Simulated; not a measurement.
A starting guess for GeS:

```yaml
crystal:
  lattice:
    - [3.88863, 0.00000, 0.00000]
    - [-1.94432, 3.36765, 0.00000]
    - [0.00000, 0.00000, 5.41980]
  atoms:
    - { symbol: Ge, position: [0.00000, 0.00000, 0.00000] }
    - { symbol: Ge, position: [0.00000, 0.00000, 0.50000] }
    - { symbol: S, position: [0.33333, 0.66667, 0.25000] }
    - { symbol: S, position: [0.66667, 0.33333, 0.75000] }
```

Question: What pressure does DFT-PBE with PAW potentials find here?

Answer: 13.7 GPa.

Question: Cell and atoms are relaxed under the start's symmetry. What changes?

Answer: The volume grows by 16.5 % and the energy changes by -223 meV/atom; space group P6_3/mmc. Structure at the end of this first relaxation, on a coarse k-mesh:
```yaml
crystal:
  lattice:
    - [3.78203, 0.00000, 0.00000]
    - [-1.89102, 3.27534, 0.00000]
    - [0.00000, 0.00000, 6.67490]
  atoms:
    - { symbol: Ge, position: [0.00000, 0.00000, 0.00000] }
    - { symbol: Ge, position: [0.00000, 0.00000, 0.50000] }
    - { symbol: S, position: [0.33333, 0.66667, 0.25000] }
    - { symbol: S, position: [0.66667, 0.33333, 0.75000] }
```

The cell is a constructed one: a structure type filled with these elements; neither database checked (COD, Materials Project) lists it. COD files the formula under space group No. 62, so this cell is another polymorph or a model. Its standing as an ambient phase is unchecked. Symmetry was held in the PBE relaxation; its stability against distortions is not shown here.

Potentials: the later of the program's two PAW sets.
